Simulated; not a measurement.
**Stress against strain in ZrB2**

```yaml
crystal:
  lattice:
    - [3.16500, 0.00000, 0.00000]
    - [-1.58250, 2.74097, 0.00000]
    - [0.00000, 0.00000, 3.52000]
  atoms:
    - { symbol: Zr, position: [0.00000, 0.00000, 0.00000] }
    - { symbol: B, position: [0.33333, 0.66667, 0.50000] }
    - { symbol: B, position: [0.66667, 0.33333, 0.50000] }
```

Atoms are numbered in the order listed.

The cell comes from COD entry 1510856, which wasn't checked; take it as a given geometry.

Computed with DFT, LDA, all-electron LAPW, scalar-relativistic.

Numerical set-up: a Γ-centred 12×12×9 k mesh, Fermi–Dirac smearing of 0.05 eV, basis error target 1 meV/atom, no spin polarisation.

The strain is applied along the Cartesian axes of the cell as listed (the other components stay zero). Fractional coordinates are held (clamped ions).

σ is the change of stress from the unstrained cell, whose pressure is -7.28 GPa (positive in compression); in σ tension is positive, so slopes are stress–strain coefficients at that pressure. In a metal the k mesh adds noise.

Only quantities that a quadratic follows smoothly over the whole series are listed; rougher ones are left out.

```csv
εzz,σzz (GPa),σxx (GPa)
-0.0300,-14.14,-3.83
-0.0200,-9.25,-2.41
-0.0100,-4.52,-1.15
0.0000,0.00,0.00
0.0100,4.28,1.06
0.0300,12.11,2.93
```

Problem. Fit the series and read off the stiffness at zero strain.

Solution. Least-squares fits y = p0 + p1 x + p2 x² to the rows give σzz (GPa): p1 = 438, p2 = -1100; σxx (GPa): p1 = 112, p2 = -500. So C33 = 438 GPa and C13 = 112 GPa, for these axes.

Problem. One run, at εzz = 0.0200, is withheld. Predict its row.

Solution. The fits give 8.30, 2.05; the run gave 8.31, 2.03.

Timing: 7 timed runs behind this (inputs of 3 atoms) took 17 to 51 s of wall time each (median 17 s), on one thread of Arm Neoverse N1 or Arm Neoverse V2. Launch command: `dft run input.yaml --threads 1 --pin off --max-ram 6144MiB --backend cpu --events-out ev --progress --plain --runs-dir out`. The hosts were shared, so the times are rough. The program was a development build.
